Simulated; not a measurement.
## The La–F system

Theory: DFT PBE, scalar-relativistic, plane waves, PAW. All cells share a 420 eV cutoff and Γ-centred k meshes spaced at most about 0.3 Å⁻¹ (about 0.25 or finer for metals, 2π included). No spin polarisation.

Energies over the elements count from the elements' standard structures at the same level (F₂ as a molecule), with no fitted energy shifts.

All energies are static (0 K, no zero-point motion). Kohn–Sham gaps at this level usually fall short of measured ones. In LaF4 Im-3m an odd number of electrons in the primitive cell allows no gap without spin; a larger cell or a magnetic state could open one. A magnetic state wasn't ruled out in cells without spin, among them LaF4 Im-3m.

Database cells and invented structures were relaxed alike (other known phases may be missing); the table has the lowest at each composition.

```
phase    lowest structure                                        reached from  V (Å³/atom)  ΔE_f (eV/atom)  above hull (eV/atom)  gap on mesh (eV)
  LaF  P6_3/mmc (No. 194)                                 BaO type (P6_3/mmc)         20.2          -2.379                 0.380              0.00
 LaF2      R-3m (No. 166)  a relaxed cell, shaken at random and relaxed again         17.2          -3.538                 0.141              0.20
 LaF3     P-3c1 (No. 165)                            a Materials Project cell         14.1          -4.139                 0.000              6.09
 LaF4     Im-3m (No. 229)              SiF4 type (I-43m), changed on relaxing         17.6          -3.129                 0.182              0.00
```

On the hull of the phases computed: LaF3.

LaF2 in this cell would release 141 meV/atom by parting into 11.1 % La + 88.9 % LaF3 (shares of atoms). LaF4 in this cell would release 182 meV/atom by parting into 20.0 % F₂ gas + 80.0 % LaF3 (shares of atoms). LaF in this cell would release 0.38 eV/atom by parting into 33.3 % La + 66.7 % LaF3 (shares of atoms). Some types were kept out of the candidates beforehand, so the set may lack a known form.
